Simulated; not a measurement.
Consider the following.

AlN:
```cif
data_Al4N4
_chemical_formula_sum 'Al4 N4'
_space_group_name_H-M_alt 'P42/mnm'
_space_group_IT_number 136
_space_group_name_Hall '-P 4n 2n'
_cell_length_a 5.29427
_cell_length_b 5.29427
_cell_length_c 3.10895
_cell_angle_alpha 90.000
_cell_angle_beta 90.000
_cell_angle_gamma 90.000
loop_
_atom_site_label
_atom_site_type_symbol
_atom_site_symmetry_multiplicity
_atom_site_Wyckoff_symbol
_atom_site_fract_x
_atom_site_fract_y
_atom_site_fract_z
_atom_site_occupancy
Al1 Al 4 g 0.17715 0.17715 0.50000 1
N1 N 4 f 0.31530 0.31530 0.00000 1
```

This is the PBEsol-relaxed structure.

Task: All from PBEsol in a plane-wave PAW code, unless another level is named. Predict the electronic dielectric constant ε∞ (DFPT).

Result: 4.47 (xx = yy), 4.35 (zz).

Task: What about the static dielectric constant ε0 (ions relaxed, cell fixed)?

Result: 8.85 (xx = yy), 7.33 (zz).

Task: Next, the Born charges (a third of the trace)?

Result: Al +2.55, N -2.55 e.

Space group P4_2/mnm. The start of the workflow was typed in or built on a structure type; neither database checked (COD, Materials Project) lists it. It is not the phase usual at ambient conditions (space group No. 186, 216). Symmetry was held in the PBEsol relaxation; phonons on a q-mesh show no instability.

Potentials: the later of the program's two PAW sets.
